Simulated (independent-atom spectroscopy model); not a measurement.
Model calculation of the refractive index n = 1 − δ + i β from Henke atomic scattering factors, independent atoms; the tables cover 30 eV to 30 keV.

The intended calculation: MnCo₂TeO₆, density 5.5 g/cm³, photon energy 4510.8 eV.

Q: This was typed. What does the program do?

```yaml
formula: MnCo2TeO6
density: 5.5   # g/cm3
photon_energy: 60000   # eV
```

A: It refuses the input: photon energy outside the tables. The typed 60000 eV is above 30 keV. The sound input gives δ = 4.662e-05 and β = 4.168e-06.
